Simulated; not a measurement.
SiC in space group P6_422 (No. 181; Si on 3c, C on 3d) at seven volumes, r²SCAN in a plane-wave PAW code, shape and atoms relaxed at each. One row is withheld.

```tsv
V (Å³/atom)	P (GPa)	gap on the k-mesh (eV)
8.729	26.10	1.01
9.017	?	?
9.304	7.47	1.13
9.592	0.01	1.18
9.880	-6.42	1.22
10.168	-11.97	1.26
10.455	-16.74	1.29
```

Q: Fit the shown pressures and predict the withheld one.

A: P = (3/2)B₀(x^(7/2) − x^(5/2))[1 + (3/4)(B′ − 4)(x − 1)] with x = (V₀/V)^(2/3). Least squares on the six rows gives V₀ = 9.593 Å³/atom, B₀ = 230 GPa, B′ = 3.91. At V = 9.017, x = 1.0421 and P = 16.08 GPa. The run itself gave 16.11 GPa.

Q: Do the same for the gap.

A: A parabola in y = ln(V/V₀) gives E_g = 1.18 + (1.5)y + (-3)y² eV; at y = -0.0619 that is 1.08 eV. The run gave 1.08 eV too.

The start of the workflow was typed in or built on a structure type; neither database checked (COD, Materials Project) lists it. It is not the phase usual at ambient conditions (space group No. 186, 216). The cell was relaxed with r²SCAN under the symmetry of its start; its stability against distortions is not shown here. Its formation energy is positive at this level, so it is at best metastable against the elements.

Potentials: the later of the program's two PAW sets.
